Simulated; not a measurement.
**In2GeO2 and its competing phases**

Theory: DFT PBE, scalar-relativistic, plane waves, PAW. Settings: cutoff 420 eV, Γ-centred meshes spaced at most about 0.3 Å⁻¹, and about 0.25 Å⁻¹ or finer for metals (2π included), Gaussian smearing. No spin polarisation.

Energies over the elements count from the elements' standard structures at the same level (O₂ as a molecule), with no fitted energy shifts.

These are static total energies at zero pressure.

The competitors are the elements and 7 reference phases of this chemical system (from databases or known types: GeO2, In2Ge2O7, In2O, In2O3, In3Ge, InO, InO2), relaxed at the same level; other known phases may be missing.

The candidate was reached from: LaSi2Ru2 type (I4/mmm).

```yaml
crystal:
  lattice:
    - [-1.91328, 1.91328, 5.96514]
    - [1.91328, -1.91328, 5.96514]
    - [1.91328, 1.91328, -5.96514]
  atoms:
    - { symbol: In, position: [0.34213, 0.34213, 0.00000] }
    - { symbol: In, position: [0.65787, 0.65787, 0.00000] }
    - { symbol: Ge, position: [0.00000, 0.00000, 0.00000] }
    - { symbol: O, position: [0.75000, 0.25000, 0.50000] }
    - { symbol: O, position: [0.25000, 0.75000, 0.50000] }
```

The lowest competing mixture at this composition:

```json
{"phase": "In", "space group": "-", "source": "element", "share of atoms": "0.1333", "ΔE_f (eV/atom)": "-0.0017"}
{"phase": "Ge", "space group": "-", "source": "element", "share of atoms": "0.2000", "ΔE_f (eV/atom)": "-0.0032"}
{"phase": "In2O3", "space group": "Ia-3 (No. 206)", "source": "Materials Project", "share of atoms": "0.6667", "ΔE_f (eV/atom)": "-1.556"}
```

The lowest database cells of In (-0.0017) and Ge (-0.0032) lie slightly below the reference, hence the non-zero entries.

**Question.** What are the hull's energy here, the candidate's formation energy and its margin?

**Answer.** The hull lies at -1.038 eV/atom, the weighted sum of the last column. The candidate has -0.619 eV/atom, which is 0.42 eV/atom above it. The candidate matches no cell in the subsets of the Crystallography Open Database and the Materials Project at hand. A phase this far over the hull is unlikely to be made.
